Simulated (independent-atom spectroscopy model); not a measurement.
k-ratios are calculated against notional pure-element standards by Monte Carlo with 8000 tracks; absorption is included, secondary fluorescence is not, and H to Be give no line.

Task: At 20 keV and take-off angle 40° a compound of density 12.138 g/cm³ gives the k-ratios Lu Lα 0.437, Pd Lα 0.203, Pb Mα 0.189. It holds only these elements. What is its simplest formula?

Result: The composition follows by iterating the matrix correction: Lu₂Pd₂Pb, with mass fractions Lu 45.5 %, Pd 27.6 %, Pb 26.9 %. The matrix corrections, mass fraction over k-ratio, are Lu 1.04, Pd 1.36, Pb 1.42; the escaping fractions of the generated X-rays are Lu 0.93, Pd 0.55, Pb 0.51.

Run: 0.83 s of CPU time on 1 thread of Intel(R) Xeon(R) Processor @ 2.60GHz (shared host), peak memory 0.87 GiB. The time includes the standards where they had not yet been cached.
